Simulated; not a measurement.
The cell whose phonons are given is a generated cell of Si2Ni: the first start was made by placing the elements on the sites of a structure type, and the end was not matched to a known phase here, so it may be hypothetical. Known forms of Si2Ni include space group No. 225.

Phonons of a relaxed structure of Si₂Ni by density-functional perturbation theory (low response-accuracy setting, no LO–TO term) at Γ and zone-boundary points with q components 0 or ½ of the primitive reciprocal vectors. Calculation: PBE (plane waves to 420 eV, PAW, scalar-relativistic). Γ-centred k-mesh 12×12×6, Fermi–Dirac smearing 0.05 eV. The values are rounded to 5 cm⁻¹; in metals and narrow-gap cells they move by 10 % and more with mesh and smearing.

```
CELL_PARAMETERS angstrom
      3.81106     0.00000     0.00000
     -1.90553     3.30048     0.00000
      0.00000     0.00000     6.75796
ATOMIC_POSITIONS crystal
  Ni 0.66667 0.33333 0.86455
  Ni 0.33333 0.66667 0.36455
  Si 0.00000 0.00000 0.91378
  Si 0.00000 0.00000 0.41378
  Si 0.66667 0.33333 0.20369
  Si 0.33333 0.66667 0.70369
```

Space group P6₃mc (No. 186).

```tsv
q	wavenumbers (cm⁻¹; i marks imaginary)
Γ	0 (×3), 30 (×2), 140, 155, 225, 240 (×2), 255 (×2), 340, 360, 390 (×2), 400 (×2)
M (½, 0, 0)	90, 95, 105, 120, 145, 185, 220, 225, 245, 250, 280 (×2), 310, 335, 400, 410 (×3)
A (0, 0, ½)	40 (×4), 140 (×2), 190 (×2), 245 (×4), 355 (×2), 395 (×4)
L (½, 0, ½)	95 (×4), 155 (×2), 220 (×2), 245 (×2), 285 (×2), 325 (×2), 405 (×2), 410 (×2)
```

No instability shows at these points (nothing beyond 15i cm⁻¹, the threshold used here). Other wavevectors were not sampled, so this does not prove stability.

No spin polarisation in the result. A magnetic state may lie lower.
